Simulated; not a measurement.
Cs₂MnCl₄:
```cif
data_Cl4Cs2Mn
_chemical_formula_sum 'Cs2 Mn1 Cl4'
_space_group_name_H-M_alt 'P 1'
_space_group_IT_number 1
_cell_length_a 9.22321
_cell_length_b 9.22321
_cell_length_c 9.22321
_cell_angle_alpha 147.616
_cell_angle_beta 147.616
_cell_angle_gamma 46.453
loop_
_space_group_symop_operation_xyz
  'x, y, z'
loop_
_atom_site_label
_atom_site_type_symbol
_atom_site_fract_x
_atom_site_fract_y
_atom_site_fract_z
_atom_site_occupancy
Cs1 Cs 0.35666 0.35666 0.00000 1
Cs2 Cs 0.64334 0.64334 0.00000 1
Mn1 Mn 0.00000 0.00000 0.00000 1
Cl1 Cl 0.14854 0.14854 0.00000 1
Cl2 Cl 0.85146 0.85146 0.00000 1
Cl3 Cl 0.50000 0.00000 0.50000 1
Cl4 Cl 0.00000 0.50000 0.50000 1
```
The run started spin-polarised and ended ferromagnetic.

Relaxed with r²SCAN.

Q: Tabulate the valence density and the electron localisation function along the shortest Mn–Cl contact (2.52 Å), r²SCAN in a plane-wave PAW code.

A: 

```
distance from Mn (Å)  density (e/Å³)   ELF
--------------------  --------------  ----
0.25                           20.11  0.85
0.38                           12.91  0.78
0.50                            6.99  0.66
0.63                            3.27  0.52
0.76                            1.39  0.35
0.88                            0.62  0.19
1.01                            0.37  0.11
1.13                            0.31  0.16
1.26                            0.35  0.37
1.38                            0.45  0.66
1.51                            0.64  0.81
1.64                            0.91  0.85
1.76                            1.30  0.86
1.89                            1.68  0.84
2.01                            1.80  0.77
2.14                            1.45  0.62
2.27                            0.71  0.40
```

The density is the valence pseudo-density with augmentation charge, so density and ELF within about 1 Å of a nucleus are not all-electron values.

Space group I4/mmm. The workflow started from a Materials Project entry (that database holds measured and hypothetical structures alike); the Crystallography Open Database copy checked does not list it. Whether it is the stable phase at ambient conditions was not checked. The r²SCAN relaxation kept the symmetry of its start; whether a distortion lowers the energy is not shown. Spin order of the final state: ferromagnetic, the only order run, not a proven ground state. The cell computed holds one magnetic atom, so no antiferromagnetic order was within reach. Other orbital occupations within this spin state were not tried. No Hubbard U is applied. Spin–orbit coupling is left out wherever it is not named.

Potentials: the later of the program's two PAW sets.
